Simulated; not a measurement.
# Pressure against volume in ZrCrC5

The cell was found from a structure generator's guess, not taken from experiment.

Computed with an electronic-structure code, DFT PBE, scalar-relativistic, plane waves, PAW. Plane waves to 420 eV, an 8×8×8 mesh through Γ for the 7-atom cell and 0.10 eV Gaussian smearing; no spin polarisation.

```xyz
7
Lattice="2.5298 -2.7726 0.0000 2.5298 2.7726 0.0000 0.0000 0.0000 4.5136" Properties=species:S:1:pos:R:3 pbc="T T T"
Zr    0.0000    0.0000    4.0645
Cr    2.5298    0.0000    3.1237
C     2.5298   -1.2492    1.5013
C     2.5298    1.2492    1.5013
C     2.5298    0.0000    0.5052
C     1.2649    1.3863    2.2867
C     1.2649   -1.3863    2.2867
```

The cell was set to several volumes, with shape and atoms relaxed at each where symmetry leaves them free. Pressure is positive in compression, and energies count from the lowest row. No row has a gap on its mesh.

| row | V (Å³/atom) | P (GPa) | ΔE (meV/atom) |
| --- | --- | --- | --- |
| 1 | 7.960 | 39.99 | 121.1 |
| 2 | 8.231 | 27.51 | 64.2 |
| 3 | 8.503 | ? | ? |
| 4 | 8.774 | 7.75 | 6.3 |
| 5 | 9.046 | 0.00 | 0.0 |
| 6 | 9.317 | -6.58 | 5.8 |
| 7 | 9.588 | -12.12 | 21.8 |
| 8 | 9.950 | -18.07 | 56.3 |

Question: Find B = −V·ΔP/ΔV from rows 4 and 6 and from rows 1 and 2, and from the two its slope B′ and its value B0 at zero pressure.

Answer: Rows 4 and 6 give −(8.774 + 9.317)/2 × (-6.58 − (7.75))/(9.317 − 8.774) = 238.7 GPa at a mean pressure of 0.58 GPa. Rows 1 and 2 give −(7.960 + 8.231)/2 × (27.51 − (39.99))/(8.231 − 7.960) = 372.8 GPa at a mean pressure of 33.75 GPa. So B′ = (372.8 − 238.7)/(33.75 − (0.58)) = 4.04 and B0 = 238.7 − 4.04 × (0.58) = 236.4 GPa. A third-order Birch–Murnaghan fit to all the energies gives B0 = 236.7 GPa and B′ = 4.4.

Question: Estimate the pressure and energy of row 3.

Answer: From row 5, V0 = 9.046 × (1 + (0.00)/236.4) = 9.046 Å³/atom. Murnaghan's form P = (B0/B′)·[(V0/V)^B′ − 1] gives (236.4/4.04) × [(9.046/8.503)^4.04 − 1] = 16.63 GPa; the computed pressure is 16.85 GPa, so the estimate is off by -0.22 GPa. The work of compression from row 4, with the mean of the two pressures, gives ΔE = 6.3 + (16.63 + 7.75)/2 × (8.774 − 8.503)/160.2 × 1000 = 26.9 meV/atom (1 eV/Å³ = 160.2 GPa); the computed value is 26.9 meV/atom.

Trial moments died out on the coarse mesh, so the last step has no spin; another magnetic start might hold. All volumes keep the k mesh of the relaxed cell. A later test with randomly moved atoms came back to the same energy, though modes that don't fit the test's cell weren't probed.

Run times: 9 of the runs behind this (inputs of 7 atoms; 1 unconverged or failed) lasted 2.8 to 14 min of wall time each (median 3.3 min), on one thread of Intel Xeon at 2.5 GHz (Skylake/Cascade Lake). Among them: PBE fixed-volume relaxation (7 runs), 2.8 to 3.7 min each; PBE cell relaxation, 3.6 min. Launch command: `dft run input.yaml --threads 1 --pin off --max-ram 2560MiB --backend cpu --events-out ev --progress --plain --runs-dir out`. The times give a sense of scale, and aren't a controlled comparison. The hosts were shared, and the program was a development build.
